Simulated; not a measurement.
Bi2VSe4:
```xyz
7
Lattice="4.0400 0.0000 0.0000 -2.0200 3.4987 0.0000 0.0000 0.0000 46.0000" Properties=species:S:1:pos:R:3 pbc="T T F"
Se     0.0000     0.0000    27.9909
Bi     2.0200     1.1662    19.5963
Se     2.0200     1.1662    24.3571
Bi     0.0000     2.3325    26.4037
Se     0.0000     2.3325    21.6429
V      0.0000     0.0000    23.0000
Se     0.0000     0.0000    18.0091
```
The run is spin-polarised; directions of the spins, atom by atom: 0 0 0 0 0 ↑ 0.
The layer is periodic in x and y and isolated along z.

Relaxed with r²SCAN+D4.

Task: All from r²SCAN+D4 (plane waves, PAW), unless another level is named. Give the hole effective mass, in the valley close to the Γ–M line that runs along y, about a third of the way from Γ.

Result: 12 along x, 0.53 along y (mₑ).

Task: Predict the ionisation potential (Kohn–Sham).

Result: 4.80 eV.

Space group P-3m1 (MnBi2Te4-type). The layer was typed in or built on a layer type; whether it exists free-standing was not checked. Symmetry was held in the r²SCAN+D4 relaxation; its stability against distortions is not shown here. Spin order of the final state: ferromagnetic, the only order run, not a proven ground state. The cell computed holds one magnetic atom, so no antiferromagnetic order was within reach. Other orbital occupations within this spin state were not tried. No Hubbard U is applied. Spin–orbit coupling is left out wherever it is not named.

Potentials: the later of the program's two PAW sets.

Edges and masses are those of Kohn–Sham bands, whose gap is no quasiparticle gap.
